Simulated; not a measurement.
## CoSb2O4: zone-centre modes

The calculation used an electronic-structure code, DFT PBE, scalar-relativistic, plane waves, PAW. Settings: 420 eV plane-wave cutoff, Γ-centred 8×8×8 mesh, Gaussian smearing of 0.10 eV. Collinear spin, site moments 1.2, 0.0, 0.0, 0.0, 0.0, 0.0, 0.0 μB. Phonons by linear response, acoustic sum rule imposed.

The cell, relaxed at this level:
```xyz
7
Lattice="0.0000 3.3805 5.3189 3.0158 0.0000 5.3189 3.0158 3.3805 0.0000" Properties=species:S:1:pos:R:3 pbc="T T T"
Co    3.0158    3.3805    5.3189
Sb    4.5236    5.0707    7.9783
Sb    1.5079    1.6902    2.6594
O     4.3289    3.3805    4.0231
O     1.7026    3.3805    4.0231
O     4.3289    3.3805    6.6146
O     1.7026    3.3805    6.6146
```

The structure comes from a generated guess, relaxed at this level; another structure or a mixture of phases may lie lower. In a metal, frequencies depend on the k mesh and the smearing, soft modes most. Spin–orbit coupling is left out, which matters for heavy elements.

Question: Is this structure stable against zone-centre distortions?

Answer: Yes, at Γ: no optical mode is imaginary. Strains and other wave vectors aren't tested by this run.

Question: List the optical modes at Γ (i marks imaginary ones).

Answer:
```
frequency (meV)  degeneracy
           10.8           1
           11.0           1
           13.4           1
           21.4           1
           22.2           1
           25.0           1
           29.6           1
           34.3           1
           39.4           1
           40.9           1
           42.8           1
           43.7           1
           45.1           1
           48.0           1
           50.1           1
           56.1           1
           64.4           1
           72.0           1
```

The PBE phonon run behind this took 24 min (wall time) on 3 threads of Arm Neoverse V1, with a peak memory of 5.1 GiB. Command: `dft run input.yaml --threads 3 --pin off --max-ram 7680MiB --backend cpu --events-out ev --progress --plain --runs-dir out`. The host was shared, and the program was a development build.
